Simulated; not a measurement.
ZrAl₃ (Cu3Au type, space group No. 221) at seven volumes, plane-wave PAW PBE, scaled uniformly. One row is withheld.

| V (Å³/atom) | P (GPa) |
|---|---|
| 15.728 | 11.77 |
| 16.246 | 7.24 |
| 16.765 | 3.34 |
| 17.283 | 0.00 |
| 17.802 | -2.87 |
| 18.320 | ? |
| 18.839 | -7.40 |

Task: Fit the shown pressures and predict the withheld one.

Result: P = (3/2)B₀(x^(7/2) − x^(5/2))[1 + (3/4)(B′ − 4)(x − 1)] with x = (V₀/V)^(2/3). Least squares on the six rows gives V₀ = 17.284 Å³/atom, B₀ = 103 GPa, B′ = 4.14. At V = 18.320, x = 0.9619 and P = -5.32 GPa. The run itself gave -5.33 GPa.

Space group Pm-3m (Cu3Au type). The first step of the workflow began from a Materials Project structure, measured or hypothetical; the Crystallography Open Database copy checked does not list it. COD files the formula under space group No. 139, so this cell is another polymorph or a model. With Zr and Al taken as one species the cell has the higher symmetry Fm-3m, so it may be an ordered model of a mixed-site phase. Its standing as an ambient phase is unchecked. Symmetry was held in the PBE relaxation; phonons on a q-mesh show no instability. No spin polarisation was allowed.

Potentials: the later of the program's two PAW sets.
